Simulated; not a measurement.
**Polymorphs of TiAsSe**

These are results of DFT PBE, scalar-relativistic, plane waves, PAW, not measurements. All cells share a 420 eV cutoff and Γ-centred k meshes spaced at most about 0.3 Å⁻¹ (about 0.25 or finer for metals, 2π included). No spin polarisation.

Energies over the elements count from the elements' standard structures at the same level, with no fitted energy shifts.

These are static total energies at zero pressure. The comparison covers the computed candidates alone. Weakly bound directions are ill-defined at this level, which has no dispersion term (Pmmn), and this can change margins and order among such cells. In P-6m2 an odd number of electrons in the primitive cell allows no gap without spin; a larger cell or a magnetic state could open one. The reference forms of As and Se are held partly by dispersion forces, which this level lacks.

Invented guesses were relaxed alike, and ends that match in structure were merged. ΔE counts from the first row. Coordination counts As or Se atoms around Ti (for each partner element, those within 1.25 times its shortest distance or 1.15 times the sum of covalent radii, where it is the nearest in units of that sum or under 1.3; a plus sign parts groups by distance over the sum of covalent radii). The ends were matched against large subsets of the Crystallography Open Database and the Materials Project, so a missing match doesn't prove that a structure is unreported.

```csv
#,reached from,type and space group,atoms,Å³/atom,coordination,ΔE (meV/atom),gap on mesh (eV),in databases
1,CuAgSe type (Pmmn),Pmmn (No. 59),6,20.1,Ti 6,0,0.00,no match
2,SrZnGe type (P-6m2),P-6m2 (No. 187),3,19.0,Ti 3+6,270,0.00,no match
3,random cell,P6/mmm (No. 191),6,26.2,Ti 6,678,0.00,no match
4,random cell,P6/mmm (No. 191),6,29.6,Ti 3,1012,0.00,no match
```

The lowest: Space group Pmmn (No. 59), orthorhombic, a = 3.249 Å, b = 4.982 Å, c = 7.457 Å. Its energy over the elements is −0.52 eV/atom. Whether it is stable depends on the other phases of the system, which aren't compared here. An observed structure of this formula, if there is one, may be missing.

```
Ti As Se
1.0
     3.24865    0.00000    0.00000
     0.00000    4.98220    0.00000
     0.00000    0.00000    7.45651
Ti As Se
2 2 2
Direct
  0.00000 0.50000 0.61385
  0.50000 0.00000 0.38615
  0.50000 0.50000 0.90826
  0.00000 0.00000 0.09174
  0.50000 0.50000 0.34948
  0.00000 0.00000 0.65052
```

The second: Space group P-6m2 (No. 187), hexagonal, a = 4.402 Å, c = 3.401 Å. Ti is surrounded by 3 As at 2.54 Å and 6 Se at 3.06 Å; around As lie 3 Ti at 2.54 Å and 6 Se at 3.06 Å; Se has 6 As at 3.06 Å, 6 Ti at 3.06 Å and 2 Se at 3.40 Å. Counting As or Se atoms around Ti, the first has Ti 6 and the second has Ti 3+6. Cells relaxed within their symmetry can be saddle points.

```cif
data_structure
_symmetry_space_group_name_H-M 'P-6m2'
_symmetry_Int_Tables_number 187
_cell_length_a 4.4019
_cell_length_b 4.4019
_cell_length_c 3.4009
_cell_angle_alpha 90.000
_cell_angle_beta 90.000
_cell_angle_gamma 120.000
_cell_volume 57.07
loop_
_atom_site_label
_atom_site_type_symbol
_atom_site_symmetry_multiplicity
_atom_site_Wyckoff_symbol
_atom_site_fract_x
_atom_site_fract_y
_atom_site_fract_z
_atom_site_occupancy
Ti1 Ti 1 b 0.00000 0.00000 0.50000 1
As1 As 1 d 0.33333 0.66667 0.50000 1
Se1 Se 1 e 0.66667 0.33333 0.00000 1
```

Some types were kept out of the candidates beforehand, so the set may lack a known form.
